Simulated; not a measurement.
**Zn started on an Al site and Zn started on an Al site, 7.98 Å apart at the start in wurtzite AlN, 96 atoms, charge 0**

Computed with DFT, r2SCAN, PAW, plane waves.

Input:

```yaml
crystal:
  lattice:
    - [9.341448, 0.000000, 0.000000]
    - [0.000000, 10.786575, 0.000000]
    - [0.000000, 0.000000, 9.967057]
  atoms:
    - { symbol: Al, position: [0.166466, 0.085911, 0.248237] }
    - { symbol: Al, position: [0.165982, 0.083163, 0.748867] }
    - { symbol: Al, position: [0.999535, 0.333954, 0.248819] }
    - { symbol: Al, position: [0.999836, 0.333289, 0.748832] }
    - { symbol: Al, position: [0.499958, 0.083298, 0.248655] }
    - { symbol: Al, position: [0.499902, 0.083018, 0.748602] }
    - { symbol: Al, position: [0.332906, 0.333905, 0.248605] }
    - { symbol: Al, position: [0.331228, 0.331996, 0.748019] }
    - { symbol: Al, position: [0.166378, 0.583177, 0.247939] }
    - { symbol: Al, position: [0.166497, 0.583186, 0.748299] }
    - { symbol: Al, position: [0.997749, 0.832075, 0.247872] }
    - { symbol: Al, position: [0.999669, 0.832905, 0.748883] }
    - { symbol: Al, position: [0.833371, 0.083348, 0.248934] }
    - { symbol: Al, position: [0.833833, 0.082883, 0.748739] }
    - { symbol: Al, position: [0.666271, 0.333039, 0.248793] }
    - { symbol: Al, position: [0.669049, 0.331868, 0.749046] }
    - { symbol: Al, position: [0.499890, 0.583349, 0.248475] }
    - { symbol: Al, position: [0.500112, 0.585556, 0.748074] }
    - { symbol: Al, position: [0.335345, 0.832106, 0.248066] }
    - { symbol: Al, position: [0.332877, 0.833430, 0.748614] }
    - { symbol: Al, position: [0.832699, 0.583125, 0.248496] }
    - { symbol: Al, position: [0.833184, 0.583357, 0.748759] }
    - { symbol: Al, position: [0.666740, 0.833397, 0.248614] }
    - { symbol: Al, position: [0.666758, 0.833902, 0.748964] }
    - { symbol: Al, position: [0.999430, 0.167424, 0.498040] }
    - { symbol: Al, position: [0.999382, 0.168063, 0.998824] }
    - { symbol: Al, position: [0.333179, 0.166030, 0.498164] }
    - { symbol: Al, position: [0.333974, 0.167260, 0.998284] }
    - { symbol: Al, position: [0.165874, 0.416806, 0.498515] }
    - { symbol: Al, position: [0.166166, 0.416753, 0.997754] }
    - { symbol: Al, position: [0.999788, 0.666117, 0.497960] }
    - { symbol: Al, position: [0.999381, 0.665715, 0.998298] }
    - { symbol: Al, position: [0.667537, 0.165288, 0.499120] }
    - { symbol: Al, position: [0.666861, 0.165842, 0.998572] }
    - { symbol: Al, position: [0.500909, 0.416445, 0.997947] }
    - { symbol: Al, position: [0.332428, 0.667319, 0.497772] }
    - { symbol: Al, position: [0.333542, 0.665693, 0.997818] }
    - { symbol: Al, position: [0.165795, 0.916703, 0.497809] }
    - { symbol: Al, position: [0.833871, 0.417119, 0.499026] }
    - { symbol: Al, position: [0.832911, 0.416758, 0.998662] }
    - { symbol: Al, position: [0.667009, 0.667788, 0.498627] }
    - { symbol: Al, position: [0.667130, 0.667402, 0.997735] }
    - { symbol: Al, position: [0.500202, 0.916527, 0.497962] }
    - { symbol: Al, position: [0.500534, 0.916626, 0.998716] }
    - { symbol: Al, position: [0.833681, 0.916792, 0.498365] }
    - { symbol: Al, position: [0.833195, 0.916721, 0.998667] }
    - { symbol: N, position: [0.999367, 0.167523, 0.189837] }
    - { symbol: N, position: [0.999575, 0.166949, 0.688927] }
    - { symbol: N, position: [0.333915, 0.167044, 0.189301] }
    - { symbol: N, position: [0.333283, 0.165899, 0.689235] }
    - { symbol: N, position: [0.166200, 0.416908, 0.188381] }
    - { symbol: N, position: [0.166209, 0.416589, 0.689578] }
    - { symbol: N, position: [0.999474, 0.665983, 0.189407] }
    - { symbol: N, position: [0.999978, 0.666148, 0.688801] }
    - { symbol: N, position: [0.666503, 0.166249, 0.189435] }
    - { symbol: N, position: [0.667012, 0.165816, 0.689996] }
    - { symbol: N, position: [0.499997, 0.416636, 0.189343] }
    - { symbol: N, position: [0.500763, 0.416222, 0.701182], spin: 0.2 }
    - { symbol: N, position: [0.333045, 0.666132, 0.188744] }
    - { symbol: N, position: [0.332771, 0.666729, 0.688839] }
    - { symbol: N, position: [0.166717, 0.916925, 0.201105], spin: 0.2 }
    - { symbol: N, position: [0.166122, 0.916572, 0.689236] }
    - { symbol: N, position: [0.832804, 0.416795, 0.189478] }
    - { symbol: N, position: [0.833616, 0.416797, 0.689794] }
    - { symbol: N, position: [0.666730, 0.666904, 0.188932] }
    - { symbol: N, position: [0.667101, 0.667373, 0.689778] }
    - { symbol: N, position: [0.500406, 0.916751, 0.189763] }
    - { symbol: N, position: [0.499953, 0.916701, 0.688957] }
    - { symbol: N, position: [0.832930, 0.916894, 0.189634] }
    - { symbol: N, position: [0.833426, 0.916809, 0.688931] }
    - { symbol: N, position: [0.165623, 0.082969, 0.439467] }
    - { symbol: N, position: [0.166361, 0.092784, 0.938167], spin: 0.2 }
    - { symbol: N, position: [0.999632, 0.334051, 0.439327] }
    - { symbol: N, position: [0.998949, 0.334651, 0.939446] }
    - { symbol: N, position: [0.500157, 0.083200, 0.439631] }
    - { symbol: N, position: [0.500092, 0.083320, 0.939584] }
    - { symbol: N, position: [0.324543, 0.329218, 0.437718], spin: 0.2 }
    - { symbol: N, position: [0.334008, 0.334325, 0.939287] }
    - { symbol: N, position: [0.166437, 0.583407, 0.438994] }
    - { symbol: N, position: [0.166577, 0.583143, 0.939075] }
    - { symbol: N, position: [0.999548, 0.832587, 0.439409] }
    - { symbol: N, position: [0.991393, 0.828563, 0.937916], spin: 0.2 }
    - { symbol: N, position: [0.834200, 0.082426, 0.439488] }
    - { symbol: N, position: [0.833645, 0.083401, 0.939699] }
    - { symbol: N, position: [0.675557, 0.328583, 0.438593], spin: 0.2 }
    - { symbol: N, position: [0.667249, 0.332282, 0.940397] }
    - { symbol: N, position: [0.499851, 0.592477, 0.437538], spin: 0.2 }
    - { symbol: N, position: [0.501132, 0.582444, 0.939472] }
    - { symbol: N, position: [0.332535, 0.834415, 0.439373] }
    - { symbol: N, position: [0.342095, 0.828680, 0.937927], spin: 0.2 }
    - { symbol: N, position: [0.832993, 0.583493, 0.439426] }
    - { symbol: N, position: [0.832485, 0.582262, 0.939412] }
    - { symbol: N, position: [0.667567, 0.834402, 0.439276] }
    - { symbol: N, position: [0.666774, 0.833974, 0.939446] }
    - { symbol: Zn, position: [0.499791, 0.417224, 0.495496], spin: 0.2 }
    - { symbol: Zn, position: [0.166664, 0.917208, 0.994831], spin: 0.2 }
  symmetry: { detect: false }
kpoints:
  mp_grid: { grid: [1, 1, 1], shift: [0.25, 0.25, 0.25] }
hamiltonian:
  xc: r2scan
magnetization:
  spin_polarized: true
scf:
  occupations: { method: fermi_dirac, width: 0.01 }
output:
  forces: true
  eigenvalues: true
  populations: true
  eigenstates: { kpoints: [[0.25, 0.25, 0.25]], e_range: [-6.0, 6.0], localisation: true }
```

Started with:

```sh
dft run in.yaml --threads 2 --pin off --max-ram 20900MiB --runs-dir r --events-out ev --progress --plain --backend cuda --devices 0, --max-vram 18GiB
```

Output (machine lines and repeated set-up lines are left out; […] marks rows cut from tables):

```
Pseudopotentials: kind: paw
Functional definition: r2SCAN
  parameter k0 = 0.174
  parameter k1 = 0.065
  parameter a1 = 4.9479
  exchange = r2scan_x(k0 = k0, k1 = k1, a1 = a1)
  correlation = r2scan_c
Crystal: 96 atoms, lattice volume = 1004.303 Å³
Basis set: ecut = 500 eV, 25509 PW (Γ), exchange–correlation on 288×320×300 points (64 copies of the dense FFT grid, shifted against one another)
Bands: 298, of which v1, the nominal top of the filled ones, is band 201 counted from 1 (200 counted from 0)
Symmetry: 1 space group operations
k-points: 1
Non-local potential: Al, projectors of the file, l = 0: 2, l = 1: 2, l = 2: 1
Non-local potential: N, projectors of the file, l = 0: 2, l = 1: 2, l = 2: 1
Non-local potential: Zn, projectors of the file, l = 0: 2, l = 1: 2, l = 2: 3, l = 3: 1
PAW form: soft (Blöchl's): semilocal exchange-correlation on the pseudo side does not see the compensation charge
PAW frozen core: Al, regenerated for the run's functional (the file was generated under x = pbe(κ = 0.804, μ = 0.2195149727645171), c = pbe(β = 0.06672455060314922))
PAW frozen core: N, regenerated for the run's functional (the file was generated under x = pbe(κ = 0.804, μ = 0.2195149727645171), c = pbe(β = 0.06672455060314922))
PAW frozen core: Zn, regenerated for the run's functional (the file was generated under x = pbe(κ = 0.804, μ = 0.2195149727645171), c = pbe(β = 0.06672455060314922))
PAW one-centre angular grid: Al, 302 points (default); XC on 160 Gauss nodes
PAW one-centre angular grid: N, 302 points (default); XC on 160 Gauss nodes
PAW one-centre angular grid: Zn, 590 points (default); XC on 261 of its mesh's 2673 points in the sphere
Initial density: superposition of atomic densities (chi_scale 0.1, normalization cell, long waves kept (reshape's long-wave potential 0.28 eV rms))
Starting moments: Σ|m| = 2 μB on 10 of 96 sites
Initial wavefunctions: pseudopotential atomic-orbital guess
Functional: x = r2scan, c = r2scan; τ floored in thin density (d = 2e-4 eV/Å³)
SCF iter   1: F=—  HF=-50174.072999 eV  |F-HF|=—  |Δ(HF+E_count)|=         —  Δρ=6.69e-2 (↑6.61e-2 ↓6.69e-2)  dr2=2.13e2  dr2_τ=6.50e0  dr2_m=3.20e-1  M=1.998 μB ∫|m|=2.147 μB  β_m=0.30  ethr=3.10e-3  ⟨swp⟩=6.0  Hψ=2310  notcnv=0  defer=154
preconditioner: auto → Resta (q_TF=auto, 2.342 Å⁻¹)  ε∞=3.4  [insulator: Δε(μ)=0.142 eV  Ē_g=15.176 eV  σ=0.010 eV  W_gap=1.00  n_scr=224 (ndim 8)  ℏωp=23.5 eV  f_vac=0.000  D(μ)=0.17/eV (n_scr^D=0)  ε∞_Penn≈3.4]
spin=Collinear: Resta preconditioning applied to the charge; magnetization (m = ρ↑ − ρ↓) channel mixes plain (no charge-response kernel on spin).
SCF iter   2: F=—  HF=-50132.440006 eV  |F-HF|=—  |Δ(HF+E_count)|=    4.16e1  Δρ=3.50e-2 (↑3.47e-2 ↓3.50e-2)  dr2=5.92e1  dr2_τ=5.20e-1  dr2_m=1.05e-1  M=2.000 μB ∫|m|=2.156 μB  β_m=0.30  ethr=3.10e-3  ⟨swp⟩=3.0  Hψ=1110  notcnv=0  defer=182  κ⁻¹=1.0e0(r=1)
SCF iter   3: F=—  HF=-50125.704234 eV  |F-HF|=—  |Δ(HF+E_count)|=    6.74e0  Δρ=1.74e-2 (↑1.72e-2 ↓1.74e-2)  dr2=6.30e0  dr2_τ=3.72e-1  dr2_m=4.19e-2  M=2.000 μB ∫|m|=2.162 μB  β_m=0.30  ethr=3.10e-3  ⟨swp⟩=2.0  Hψ=1096  notcnv=0  defer=184  κ⁻¹=8.7e-3(r=2)
SCF iter   4: F=—  HF=-50127.854796 eV  |F-HF|=—  |Δ(HF+E_count)|=    2.15e0  Δρ=5.94e-3 (↑5.52e-3 ↓5.94e-3)  dr2=6.43e-1  dr2_τ=1.21e-2  dr2_m=3.10e-2  M=2.000 μB ∫|m|=2.183 μB  β_m=0.30  ethr=1.57e-3  ⟨swp⟩=2.0  Hψ=995  notcnv=0  defer=184  κ⁻¹=1.9e-3(r=3)
SCF iter   5: F=—  HF=-50128.014630 eV  |F-HF|=—  |Δ(HF+E_count)|=   1.60e-1  Δρ=2.16e-3 (↑2.12e-3 ↓2.16e-3)  dr2=5.50e-2  dr2_τ=1.21e-3  dr2_m=1.96e-2  M=2.000 μB ∫|m|=2.200 μB  β_m=0.30  ethr=1.60e-4  ⟨swp⟩=2.0  Hψ=714  notcnv=0  defer=184  κ⁻¹=1.1e-3(r=4)
SCF iter   6: F=—  HF=-50128.025280 eV  |F-HF|=—  |Δ(HF+E_count)|=   1.07e-2  Δρ=1.77e-3 (↑1.71e-3 ↓1.77e-3)  dr2=3.43e-2  dr2_τ=5.16e-4  dr2_m=1.34e-2  M=2.000 μB ∫|m|=2.216 μB  β_m=0.30  ethr=1.37e-5  ⟨swp⟩=2.0  Hψ=695  notcnv=0  defer=184  κ⁻¹=2.9e-5(r=5)
SCF iter   7: F=—  HF=-50128.027823 eV  |F-HF|=—  |Δ(HF+E_count)|=   2.54e-3  Δρ=1.12e-3 (↑1.12e-3 ↓9.21e-4)  dr2=5.36e-3  dr2_τ=1.98e-4  dr2_m=7.60e-3  M=2.000 μB ∫|m|=2.230 μB  β_m=0.30  ethr=8.54e-6  ⟨swp⟩=3.5  Hψ=776  notcnv=0  defer=184  κ⁻¹=2.4e-5(r=6)
[…]
Mixer restart at iter 8: flushing history
spin-set hold released at iteration 8 (site moments contracting): the magnetisation degrees of freedom join the quasi-Newton model from the next iteration; the mixer history was flushed
[…]
SCF iter  13: F=—  HF=-50128.045195 eV  |F-HF|=—  |Δ(HF+E_count)|=   3.25e-4  Δρ=3.56e-5 (↑3.56e-5 ↓3.35e-5)  dr2=4.55e-5  dr2_τ=5.39e-7  dr2_m=1.23e-6  M=2.000 μB ∫|m|=2.299 μB  β_m=1.20  ethr=9.04e-8  ⟨swp⟩=2.0  Hψ=791  notcnv=0  defer=184  κ⁻¹=2.3e-3(r=5)
SCF iter  14: F=—  HF=-50128.045331 eV  |F-HF|=—  |Δ(HF+E_count)|=   1.35e-4  Δρ=2.17e-5 (↑1.95e-5 ↓2.17e-5)  dr2=1.08e-5  dr2_τ=1.65e-7  dr2_m=4.72e-7  M=2.000 μB ∫|m|=2.299 μB  β_m=1.20  ethr=1.13e-8  ⟨swp⟩=2.0  Hψ=985  notcnv=0  defer=184  κ⁻¹=5.3e-4(r=6)
SCF iter  15: F=—  HF=-50128.045332 eV  |F-HF|=—  |Δ(HF+E_count)|=   1.77e-6  Δρ=1.31e-5 (↑1.24e-5 ↓1.31e-5)  dr2=4.03e-6  dr2_τ=4.48e-8  dr2_m=2.29e-8  M=2.000 μB ∫|m|=2.299 μB  β_m=1.20  ethr=2.68e-9  ⟨swp⟩=2.5  Hψ=813  notcnv=0  defer=184  κ⁻¹=1.3e-4(r=7)
SCF iter  16: F=—  HF=-50128.045334 eV  |F-HF|=—  |Δ(HF+E_count)|=   1.45e-6  Δρ=7.78e-6 (↑6.05e-6 ↓7.78e-6)  dr2=9.84e-7  dr2_τ=1.63e-8  dr2_m=5.59e-8  M=2.000 μB ∫|m|=2.299 μB  β_m=1.20  ethr=1.00e-9  ⟨swp⟩=2.0  Hψ=781  notcnv=0  defer=184  κ⁻¹=1.8e-5(r=8)
SCF iter  17: F=—  HF=-50128.045335 eV  |F-HF|=—  |Δ(HF+E_count)|=   8.20e-7  Δρ=3.56e-6 (↑2.64e-6 ↓3.56e-6)  dr2=2.23e-7  dr2_τ=2.62e-9  dr2_m=9.73e-9  M=2.000 μB ∫|m|=2.299 μB  β_m=1.20  ethr=2.45e-10  ⟨swp⟩=2.0  Hψ=802  notcnv=0  defer=184  κ⁻¹=2.4e-5(r=8)
SCF iter  18: F=—  HF=-50128.045335 eV  |F-HF|=—  |Δ(HF+E_count)|=   2.25e-7  Δρ=1.35e-6 (↑1.15e-6 ↓1.35e-6)  dr2=4.37e-8  dr2_τ=6.11e-10  dr2_m=2.24e-9  M=2.000 μB ∫|m|=2.299 μB  β_m=1.20  ethr=2.49e-11  ⟨swp⟩=17.5  Hψ=3926  notcnv=0  κ⁻¹=5.0e-6(r=8)
SCF iter  19: F=-50128.045335 eV  HF=-50128.045335 eV  |F-HF|=3.36e-9  |Δ(HF+E_count)|=   1.82e-8  Δρ=7.35e-7 (↑5.87e-7 ↓7.35e-7)  dr2=1.23e-8  dr2_τ=1.60e-10  dr2_m=5.78e-10  M=2.000 μB ∫|m|=2.299 μB  ethr=1.09e-11  ⟨swp⟩=2.5  Hψ=1206  notcnv=0
SCF 1 converged in 19 iterations: F = -50128.045335 eV  dr2 = 1.23e-8
  greatest PAW one-centre occupation: 0.986 electrons in one spin orbital (limit 2), on the Zn atom at site 94 (counted from 0), in its partial waves of l = 2
this state was not tested for a lower state beside it, because the mixer in use, unlike msr1, does not test its closes by its own steps (another_mixer; see scf.mixing.algorithm and scf.lower_state_search)
NSCF: frozen V_eff on 1 k-points
SCF converged after 19 iterations
Magnetization: 2.0000 μB (202.0000 up, 200.0000 down)
Absolute magnetization: 2.3147 μB (∫|ρ↑−ρ↓|, with the PAW one-centre terms)
Spin contamination: 0.0089 ħ² per cell (⟨S²⟩ above its minimum at these occupations)
Per-site moments (μB) at R_I (Å): [(-0.0008372999935561745, 0.77646639932358), (0.001492549725622652, 0.7794678750999833), (-9.956500153786212e-5, 0.7792231227309196), (-0.00012012533497320203, 0.7792453099989891), (8.277648579965721e-5, 0.7793313125087474), (7.388531814742461e-5, 0.7795939798838526), (0.001371253506829094, 0.778468193166062), (-0.0006472760741749905, 0.7770081683969107), (0.00014
Free energy (F): -50128.045335 eV
Harris-Foulkes:  -50128.045335 eV  (|F-HF|=3.36e-9)
Internal energy: -50128.045332 eV  (E = F + TS)
E sigma→0 (E₀):  -50128.045333 eV
Entropy (-TS):   -0.000003 eV (-0.000 meV/atom)
Fermi energy:    7.117270 eV
--- Per-component energies (eV) ---
  E_band       = 595.961980
  E_kinetic    = 7907.716736
  E_local      = -15196.067717  (includes V_loc(G=0)·N_el)
  E_nonlocal   = 3822.369047
  E_hartree    = 5722.433719
  E_xc         = -4915.015185
  E_vxc        = -5758.832391  (∫ρ·V_xc dr)
  E_paw        = -31666.796311  (= ΣΔE_a)
  E_vpaw       = -1934.350564  (= ΣTr[D̂ρ^β])
  E_aug_tail   = 0.000806  (compensation charges beyond the density's cutoff)
  E_vtau       = 310.255464  (kinetic-family band-sum trace: ∫τ·v_τ [+ j·A + Jᵃ·Aᵃ] dr)
  E_ewald      = -15798.137120
  E_core_change = -4.549308  (= ΣΔE_core)
  E_smearing   = -0.000003  (= −TS)
  E_closure    = -0.000000  (closes the sum)
  Σ components = -50128.045335   (vs F -50128.045335, Δ=0.00e0)
--- Forces (eV/Å), atoms counted from 1 ---
  atom   1  Al     0.00823554     0.26195758     0.04805976
  atom   2  Al    -0.00159552     0.03703510     0.02967801
  atom   3  Al     0.00046715     0.01647474     0.03513184
  atom   4  Al    -0.00381502    -0.00089268     0.01076274
  atom   5  Al     0.01752795     0.01848813     0.03317886
  atom   6  Al    -0.00049234    -0.02114316     0.01720256
  atom   7  Al    -0.01853914    -0.01513406     0.06576410
  atom   8  Al    -0.21293758    -0.13467829     0.03004360
  atom   9  Al     0.00318628    -0.02866247     0.03299489
  atom  10  Al    -0.02275665     0.01879074     0.01608808
  atom  11  Al    -0.22115752    -0.12061797     0.05118128
  atom  12  Al    -0.02939510    -0.01183257     0.03281144
  atom  13  Al    -0.02046397     0.01700041     0.01313097
  atom  14  Al     0.00980915    -0.00930008     0.01665700
  atom  15  Al     0.01924859    -0.01030511     0.03104974
  atom  16  Al     0.22159290    -0.12759808     0.02785067
  atom  17  Al     0.03196653     0.01530800     0.03805809
  atom  18  Al     0.01324874     0.24177482     0.04388170
  atom  19  Al     0.22137416    -0.11079476     0.05462027
  atom  20  Al     0.03567735     0.01253925     0.01526614
  atom  21  Al    -0.02468253    -0.01139131     0.01917024
  atom  22  Al     0.02524840     0.01097892     0.02599867
  atom  23  Al    -0.00183479    -0.01853532     0.02271970
  atom  24  Al     0.00979809     0.01299825     0.01244750
  atom  25  Al    -0.02141558     0.02894079     0.01157131
  atom  26  Al     0.02008590     0.00157889    -0.02156769
  atom  27  Al     0.00136589     0.05819598    -0.01379501
  atom  28  Al    -0.02185437    -0.01972635     0.00025436
  atom  29  Al     0.01285478    -0.05272599    -0.04121622
  atom  30  Al    -0.02298504     0.02343041     0.02719970
  atom  31  Al     0.00167079    -0.04065487     0.03701615
  atom  32  Al    -0.03768885     0.01535583    -0.02176156
  atom  33  Al     0.00970450     0.02552502    -0.02889211
  atom  34  Al    -0.00455507    -0.03877815     0.02822109
  atom  35  Al    -0.01037680     0.00362658     0.10084613
  atom  36  Al     0.04114004    -0.02071595    -0.00065927
  atom  37  Al    -0.00910410     0.01982475     0.01536910
  atom  38  Al     0.00472026     0.01698892     0.09260177
  atom  39  Al     0.01109083    -0.04203770    -0.02293610
  atom  40  Al     0.03291799     0.03625418     0.02630081
  atom  41  Al    -0.02756283     0.01287491    -0.02539053
  atom  42  Al     0.04386646     0.01015825     0.03930643
  atom  43  Al     0.03720746     0.03586980     0.03346687
  atom  44  Al     0.02443659    -0.02847035    -0.01930667
  atom  45  Al    -0.04408844     0.01954753     0.02567184
  atom  46  Al    -0.01270102    -0.04086829    -0.03113987
  atom  47  N      0.02626281    -0.04901896    -0.01040204
  atom  48  N      0.01360770    -0.00543662    -0.01063450
  atom  49  N     -0.03797347    -0.03486280    -0.02556800
  atom  50  N      0.01165846     0.04407224    -0.01108598
  atom  51  N      0.00684618    -0.00758741    -0.01899421
  atom  52  N      0.04749319     0.00432732     0.00675298
  atom  53  N      0.03005529     0.04438571    -0.00645920
  atom  54  N     -0.00489323     0.00715430    -0.01680725
  atom  55  N      0.00950886     0.00648391    -0.02383606
  atom  56  N     -0.02840485     0.04822674    -0.00000394
  atom  57  N      0.00009866     0.00407890     0.00094903
  atom  58  N      0.00309591     0.01848290     0.15769644
  atom  59  N     -0.01821051     0.04306065    -0.01620579
  atom  60  N      0.02454385    -0.03255340     0.00056646
  atom  61  N     -0.00110433    -0.02224868     0.13924588
  atom  62  N      0.00491078    -0.00405286     0.01377799
  atom  63  N     -0.00336986    -0.00711590    -0.02093792
  atom  64  N     -0.05217588    -0.00028136    -0.00038799
  atom  65  N     -0.00905805     0.00354782    -0.02567406
  atom  66  N     -0.03206770    -0.04538491    -0.01490730
  atom  67  N     -0.05697371    -0.00412074    -0.00552350
  atom  68  N     -0.01256991    -0.01603460    -0.01924106
  atom  69  N      0.05875268     0.00097163    -0.00956279
  atom  70  N      0.00582873    -0.01165207    -0.01192128
  atom  71  N      0.00433744    -0.09908211    -0.06483554
  atom  72  N      0.01222679     0.11290141    -0.01065203
  atom  73  N     -0.00178117    -0.00151552    -0.00126281
  atom  74  N      0.00336918    -0.01741970    -0.02351041
  atom  75  N     -0.00715458    -0.02318331    -0.02538761
  atom  76  N      0.00316250     0.01630713    -0.02557784
  atom  77  N     -0.09697924    -0.07878362     0.01157614
  atom  78  N      0.06727328     0.03192881    -0.06954772
  atom  79  N     -0.01437643     0.02092951    -0.01579911
  atom  80  N      0.01158619    -0.01363544    -0.02039088
  atom  81  N      0.06140446     0.03430942    -0.08120854
  atom  82  N     -0.09209036    -0.03941794     0.01916062
  atom  83  N      0.00543161    -0.01706535    -0.01348275
  atom  84  N     -0.00921011     0.01678865    -0.01979711
  atom  85  N      0.07184053    -0.06054813     0.03509762
  atom  86  N     -0.06636473     0.03292816    -0.09304998
  atom  87  N     -0.00261530     0.13712660     0.03215077
  atom  88  N     -0.02059141    -0.06142670    -0.08436392
  atom  89  N     -0.06338613     0.01980960    -0.06311447
  atom  90  N      0.09802298    -0.04637976     0.01096780
  atom  91  N      0.00592467     0.02164991    -0.00800886
  atom  92  N     -0.00905016    -0.00612475    -0.01932163
  atom  93  N      0.00451174     0.00105431    -0.00872774
  atom  94  N     -0.01155088     0.00149895    -0.00912081
  atom  95  Zn    -0.00708806    -0.01951686    -0.23940592
  atom  96  Zn    -0.02118376    -0.01436698    -0.20814058
  max |Σ_I F_I| component: 9.99e-3 eV/Å
--- Band table (eV) ---
  k-point 0 ↑: bands = ["-8.8896", "-8.5617", "-8.4370", "-8.3725", "-8.1580", "-8.0548", "-7.9748", "-7.8909", "-7.7297", "-7.6647", "-7.6205", "-7.5614", "-7.4898", "-7.4345", "-7.3641", "-7.3155", "-7.2907", "-7.2212", "-7.2074", "-7.1338", "-7.0968", "-7.0537", "-7.0148", "-7.0029", "-6.9466", "-6.9262", "-6.8960", "-6.8449", "-6.8148", "-6.7833", "-6.7699", "-6.7584", "-6.7386", "-6.6994", "- …
  k-point 0 ↓: bands = ["-8.8293", "-8.4742", "-8.3886", "-8.3094", "-8.0535", "-8.0094", "-7.9038", "-7.8082", "-7.6396", "-7.6094", "-7.5133", "-7.4789", "-7.4208", "-7.3635", "-7.3168", "-7.2384", "-7.2177", "-7.1461", "-7.1305", "-7.0558", "-7.0428", "-7.0132", "-6.9499", "-6.9294", "-6.8806", "-6.8550", "-6.8374", "-6.8044", "-6.7482", "-6.7302", "-6.7162", "-6.7112", "-6.6849", "-6.6541", "- …
--- Löwdin populations: 96 sites ---
  site symbol       q [e]    m [muB]
     0     Al      1.8625    -0.0137
     1     Al      1.8739    -0.0015
[…]
    94     Zn     10.4414     0.0469
    95     Zn     10.4428     0.0451
  spilling = 0.008846 (of n_electrons = 402.000000)
```

Total energies depend on the potentials used, so only differences within one code and one set of settings carry meaning.

The atoms are those of an earlier PBEsol relaxation. One k point and one spin start were run, so the state needn't be the lowest, and an added charge can sit in a band of the host.

Time: 17 s of wall time on one NVIDIA H100 with 2 processor threads, on a host shared with other runs; peak host memory 2.8 GiB.
